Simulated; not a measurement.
Band gap from PBE minus that from PBEsol (eV), each on its own relaxed cell (plane waves, PAW; no spin–orbit coupling, no Hubbard U), by class (classes overlap):

| class | phases | mean | median | mean absolute | 10th percentile | 90th percentile | share above zero (%) |
|---|---|---|---|---|---|---|---|
| oxides of main-group metals | 15 | -0.07 | -0.14 | 0.16 | -0.27 | 0.12 | 40 |
| transition-metal oxides | 24 | 0.04 | 0.02 | 0.05 | -0.01 | 0.15 | 67 |
| halides | 41 | 0.03 | -0.03 | 0.14 | -0.16 | 0.22 | 37 |
| sulfides, selenides and tellurides | 55 | 0.09 | 0.04 | 0.11 | -0.06 | 0.26 | 65 |
| nitrides | 18 | 0.05 | 0.10 | 0.13 | -0.14 | 0.17 | 67 |
| phosphides, arsenides and antimonides | 20 | 0.01 | 0.07 | 0.15 | -0.22 | 0.18 | 55 |
| crystals with elements from indium on | 71 | 0.06 | 0.03 | 0.13 | -0.13 | 0.27 | 55 |
| all crystals | 193 | 0.05 | 0.03 | 0.12 | -0.13 | 0.23 | 59 |

Some cases that may be named, with their rank among the 193 from the lowest: SiO2, rutile -0.31 eV (rank 1); MgO, rock salt -0.16 eV (rank 13); MgS, rock salt 0.03 eV (rank 97); HfO2, fluorite 0.06 eV (rank 108); MnS, nearly rock salt 0.38 eV (rank 190); CsPbCl3, cubic perovskite 0.38 eV (rank 191).

The phases are those computed here (of each formula those with measured values and the lowest at some level), not a balanced benchmark, and neither functional is the truth. Pairs that end in unlike spin orders or unlike minima (c/a over 6 % apart, 30 % for weakly bound crystals), magnets with 4f shells, solids of gases and phases set aside for tests are left out.

10 of the phases carry moments, in the orders computed and without U. 1 hold 4f electrons in the valence, where a lower state may exist. 2 are weakly bound layers, chains or molecules.

Spin orders computed, not proven ground states: MnS, nearly rock salt with PBE antiferromagnetic; MnS, nearly rock salt with PBEsol antiferromagnetic. Not the usual ambient phase: SiO2, rutile; HfO2, fluorite; CsPbCl3, cubic perovskite. Unstable at this level: HfO2, fluorite with PBE. All cells were relaxed under the symmetry of their starts (and spin orders); stability against distortions was not tested throughout. Cells of antiferromagnets are given as chemical subcells. Named crystals with no word on spin ran without spin polarisation. Spin–orbit coupling is left out wherever it is not named.

Potentials: the later of the program's two PAW sets.

The program is a plane-wave DFT code.
